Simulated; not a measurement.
Zn3CdO: balancing the decomposition

All numbers below come from an electronic-structure code, DFT PBE, scalar-relativistic, plane waves, PAW. All cells share a 420 eV cutoff and Γ-centred k meshes spaced at most about 0.3 Å⁻¹ (about 0.25 or finer for metals, 2π included). No spin polarisation.

The zero of energy is the elements' standard structures at the same level (O₂ as a molecule); no fitted shifts are applied.

Temperature and zero-point effects are left out. Weakly bound directions are ill-defined at this level, which has no dispersion term (Zn3CdO P-6m2).

A trial structure of Zn3CdO (reached from: GaFe3As type (P-6m2); relaxed: space group P-6m2 (No. 187), a = 3.230 Å, c = 10.718 Å) has a formation energy of -0.248 eV/atom. At its composition the lowest mixture among the elements and 6 reference phases computed alike (others may be missing) consists of these:

```csv
phase,source,ΔE_f (eV/atom)
Zn (solid),element,-0.004
Cd (solid),element,-0.006
ZnO (P6_3mc),Materials Project,-1.424
```

The lowest database cells of Zn (-0.004) and Cd (-0.006) lie slightly below the reference, hence the non-zero entries.

Question: Write the balanced decomposition and find its energy per atom, per formula unit and per mole of formula units.

Answer: Balancing Zn, Cd and O gives Zn3CdO → 2 Zn + Cd + ZnO. The left side holds 5 atoms, and the products take 2/5 (Zn), 1/5 (Cd) and 2/5 (ZnO) of them. The mixture therefore lies at 2/5 × (-0.004) + 1/5 × (-0.006) + 2/5 × (-1.424) = -0.572 eV/atom. The reaction energy is -0.572 − (-0.248) = -0.324 eV/atom. Times 5 atoms that is -1.620 eV per Zn3CdO, and times 96.485 it is -156 kJ per mole of Zn3CdO. Decomposition is downhill, so the trial structure is unstable against this mixture.
